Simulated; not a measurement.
Data:

CdSe:
```cif
data_CdSe
_chemical_formula_sum 'Se1 Cd1'
_space_group_name_H-M_alt 'P 1'
_space_group_IT_number 1
_cell_length_a 4.24791
_cell_length_b 4.24791
_cell_length_c 4.24791
_cell_angle_alpha 60.000
_cell_angle_beta 60.000
_cell_angle_gamma 60.000
loop_
_space_group_symop_operation_xyz
  'x, y, z'
loop_
_atom_site_label
_atom_site_type_symbol
_atom_site_fract_x
_atom_site_fract_y
_atom_site_fract_z
_atom_site_occupancy
Se1 Se 0.75000 0.75000 0.75000 1
Cd1 Cd 0.00000 0.00000 0.00000 1
```

This is the LDA-relaxed structure.

Task: All from the unnamed program at the LDA level (PAW), unless another level is named. Predict the electronic dielectric constant ε∞ (DFPT).

Result: 8.64.

Task: Give the static dielectric constant ε0 (ions relaxed, cell fixed).

Result: 11.8.

Task: Give the Born charges (a third of the trace).

Result: Se -2.21, Cd +2.21 e.

Space group F-43m (zinc blende). The LDA relaxation kept the symmetry of its start; phonons on a q-mesh show no instability. Spin–orbit coupling is left out wherever it is not named.

Potentials: the later of the program's two PAW sets.
